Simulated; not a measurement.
A starting guess for AlN in the zincblende structure (the stable phase is wurtzite):

```yaml
crystal:
  lattice:
    - [0.00000, 2.22501, 2.22501]
    - [2.22501, 0.00000, 2.22501]
    - [2.22501, 2.22501, 0.00000]
  atoms:
    - { symbol: N, position: [0.75000, 0.75000, 0.75000] }
    - { symbol: Al, position: [0.00000, 0.00000, 0.00000] }
```

Q: What pressure does DFT-PBEsol with PAW potentials find here?

A: -9.0 GPa.

Q: Cell and atoms are relaxed under the start's symmetry. What changes?

A: The volume shrinks by 4.8 % and the energy changes by -15 meV/atom; space group F-43m. Structure at the end of this first relaxation, on a 9×9×9 k-mesh:
```yaml
crystal:
  lattice:
    - [0.00000, 2.18885, 2.18885]
    - [2.18885, 0.00000, 2.18885]
    - [2.18885, 2.18885, 0.00000]
  atoms:
    - { symbol: N, position: [0.75000, 0.75000, 0.75000] }
    - { symbol: Al, position: [0.00000, 0.00000, 0.00000] }
```

Symmetry was held in the PBEsol relaxation.

Potentials: the later of the program's two PAW sets.
